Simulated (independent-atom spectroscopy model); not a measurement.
Simulated for a thin foil from relativistic binary-encounter-Bethe cross sections with tabulated yields, Coster-Kronig feeding and branching; no absorption or detector response. Only a fixed set of main lines is modelled (Kα, Kβ; from Sc Lℓ, Lη, Lα, Lβ1-4,6,15, Lγ1-3; from Gd Mα and Mβ, which are rough), and Siegbahn partners within 80 eV are merged at their weighted mean. Lines under 0.5 % are left out. Conditions: 200 keV beam, spectrum up to 20 keV.

Q: Which composition gives this spectrum?

| energy (keV) | relative intensity |
| --- | --- |
| 0.395 | 9.0 |
| 0.401 | 3.2 |
| 0.452 | 22.1 |
| 0.458 | 8.2 |
| 0.525 | 99.3 |
| 0.529 | 3.0 |
| 4.509 | 100.0 |
| 4.932 | 13.0 |

In this model the signal per atom, relative to the largest, is 1.00 for the peak at 4.509, 0.497 for the peak at 0.525.

A. TiO₂
B. Ti₂O
C. Ti₄O₅
D. Ti₃O

A: A. Assignments: 0.395 Ti Lℓ, 0.401 Ti Lη, 0.452 Ti Lα1,2, 0.458 Ti Lβ1, 0.525 O Kα1,2, 0.529 Ti Lβ3,4, 4.509 Ti Kα1,2, 4.932 Ti Kβ1,3. Intensity over signal per atom gives Ti 100.0/1.00 ≈ 100, O 99.3/0.497 ≈ 200, in the ratio 1 : 2.
